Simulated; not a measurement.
Which starts lead to the lowest Sn₃C₅ cell?

Level of theory: DFT PBE, scalar-relativistic, plane waves, PAW. The screen uses 420 eV, coarse Γ-centred meshes (up to 0.6 Å⁻¹ on the start cell), Gaussian smearing of 0.2 eV, tolerances of 0.08 eV/Å and 0.8 GPa and 16 steps at most, with the symmetry of each start kept. No spin polarisation. Energies are free energies per atom, good to about 0.1 eV/atom between metallic cells, end volumes are rough, and groups of ends are read at 0.1 Å.

The candidates are structure types from databases with the species swapped, cells proposed by chemical analogy and random cells on Wyckoff sites, with guessed sizes.

| # | made from | sites | V start (Å³/atom) |
| --- | --- | --- | --- |
| 1 | random sites (P4mm) | Sn 2c, 1a; C 4f, 1a | 20.4 |
| 2 | Ga3Pt5 cell (Cmmm) | Sn 2a, 4j; C 2b, 4e, 4h | 16.2 |
| 3 | random sites (P6/mmm) | Sn 3g; C 4h, 1a | 19.6 |
| 4 | random sites (P321) | Sn 3e; C 3f, 2d | 21.8 |
| 5 | random sites (Cmmm) | Sn 4j, 2b; C 8o, 2c | 18.0 |
| 6 | random sites (P4/mmm) | Sn 2e, 1c; C 4l, 1b | 19.7 |
| 7 | random sites (P-6m2) | Sn 1a, 2h; C 3j, 2i | 22.7 |
| 8 | proposed by analogy (Cmmm) | Sn 8n, 4j; C 4g, 8p, 8p | 18.3 |
| 9 | Yb3Si5 cell (P-62m) | Sn 3f; C 2d, 3g | 22.2 |
| 10 | random sites (P-62m) | Sn 2c, 1a; C 2e, 3f | 22.2 |
| 11 | random sites (F-43m) | Sn 4a, 4d, 4b; C 4c, 16e | 22.0 |
| 12 | random sites (Im-3m) | Sn 6b; C 8c, 2a | 19.7 |
| 13 | Al3Ni5 cell (Cmmm) | Sn 2b, 4j; C 2a, 4e, 4h | 17.3 |
| 14 | random sites (P6/mmm) | Sn 3f; C 1b, 3g, 1a | 17.8 |
| 15 | proposed by analogy (P-43m) | Sn 3c; C 1a, 4e | 15.9 |
| 16 | Ti3Pd5 cell (P4/mmm) | Sn 2h, 1b; C 2g, 1a, 2h | 19.3 |
| 17 | Ti3Al5 cell (Pmmm) | Sn 2r, 1h; C 1c, 1a, 1f, 2s | 19.4 |
| 18 | proposed by analogy (P-4m2) | Sn 1d, 2f; C 2g, 1a, 2g | 15.9 |
| 19 | random sites (Cmmm) | Sn 2a, 4k; C 4j, 4e, 2b | 22.0 |
| 20 | Ce3Pd5 cell (P-62m) | Sn 3g; C 3f, 2c | 19.2 |
| 21 | random sites (P-43m) | Sn 3c; C 4e, 1a | 22.0 |
| 22 | random sites (P6/mmm) | Sn 1a, 2c; C 2d, 3f | 20.2 |
| 23 | proposed by analogy (P-62m) | Sn 3g; C 2c, 3f | 17.7 |

**Question.** Which candidates end lowest after the short relaxation, and how do the others rank?

**Answer.** The lowest end has space group Cmmm (No. 65) and 19.8 Å³/atom; only candidate 8 reaches it. The lowest start before relaxing, candidate 8, is that one.

```tsv
#	E start (eV/atom)	E end (eV/atom)	end group	V end (Å³/atom)	finished	same end as
8	0.05	0.00	Cmmm	19.8	yes	-
16	3.13	1.07	P4/mmm	16.1	stopped early	-
15	1.38	1.13	P-43m	13.2	yes	-
21	1.97	1.13	P-43m	13.2	yes	15
23	2.49	1.17	P-62m	13.5	yes	-
9	2.99	1.18	P-62m	13.5	stopped early	23
18	1.54	1.26	P-4m2	13.6	yes	-
1	5.36	1.34	P4mm	17.0	stopped early	-
10	4.21	1.54	P-62m	24.9	yes	-
20	2.89	1.55	P-62m	14.3	stopped early	-
4	2.28	1.62	P-62m	15.1	yes	-
5	3.34	1.79	Cmmm	19.6	yes	-
7	4.49	1.81	P-6m2	21.9	stopped early	-
6	2.02	1.88	P4/mmm	17.6	yes	-
13	2.90	2.07	Cmmm	14.0	stopped early	-
19	2.78	2.09	Cmmm	19.5	stopped early	-
2	2.81	2.18	Cmmm	13.4	stopped early	-
17	3.19	2.27	Pmmm	13.1	yes	-
3	3.61	2.55	P6/mmm	28.8	yes	-
12	3.18	2.63	Im-3m	12.9	yes	-
14	4.41	2.87	P6/mmm	14.8	yes	-
22	6.06	3.15	P6/mmm	25.1	yes	-
11	4.82	3.37	F-43m	26.4	yes	-
```

Energies count from the lowest end; groups are read at 0.1 Å. Cells stopped early, at the step cap or the time limit, are upper bounds. Ends are matched loosely, so a merged end can be a slightly distorted copy, and ends listed apart can be strained forms of one structure.

Weakly bound directions are ill-defined at this level, which has no dispersion term (Cmmm), and this can change margins and order among such cells. The runs shown took about 29 CPU minutes on Arm Neoverse V2, a shared host. Some types were kept out of the candidates beforehand, so the set may lack a known form.
